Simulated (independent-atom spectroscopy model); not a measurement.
Model calculation of the refractive index n = 1 − δ + i β from Henke atomic scattering factors, independent atoms; the tables cover 30 eV to 30 keV.

The intended calculation: LiSmW₂O₈, density 6.802 g/cm³, photon energy 6930.3 eV.

Problem. This was typed. What does the program do?

```yaml
formula: LiSmW2O8
density: 6.802   # g/cm3
photon_energy: 12   # eV
```

Solution. It refuses the input: photon energy outside the tables. The typed 12 eV is below 30 eV. The sound input gives δ = 2.325e-05 and β = 2.321e-06.
